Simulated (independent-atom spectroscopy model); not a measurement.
Line intensities are computed for a thin foil, without absorption or detector efficiency. Only a fixed set of main lines is modelled (Kα, Kβ; from Sc Lℓ, Lη, Lα, Lβ1-4,6,15, Lγ1-3; from Gd Mα and Mβ, which are rough), and Siegbahn partners within 80 eV are merged at their weighted mean. Lines under 0.5 % are left out. Conditions: 120 keV beam, spectrum up to 10 keV.

Q: Every element of the compound shows at least one peak. Which elements are present, and in what ratio?

```
energy (keV)  relative intensity
       0.525                65.0
       1.254                12.0
       2.422               100.0
       2.525                50.9
       9.419                 2.8
```

In this model the signal per atom, relative to the largest, is 0.325 for the peak at 0.525, 0.478 for the peak at 1.254, 1.00 for the peak at 2.422.

A: MgBi₄O₈. Assignments: 0.525 O Kα1,2, 1.254 Mg Kα1,2, 2.422 Bi Mα1,2, 2.525 Bi Mβ, 9.419 Bi Lℓ. Intensity over signal per atom gives O 65.0/0.325 ≈ 200, Mg 12.0/0.478 ≈ 25, Bi 100.0/1.00 ≈ 100, in the ratio 8 : 1 : 4.
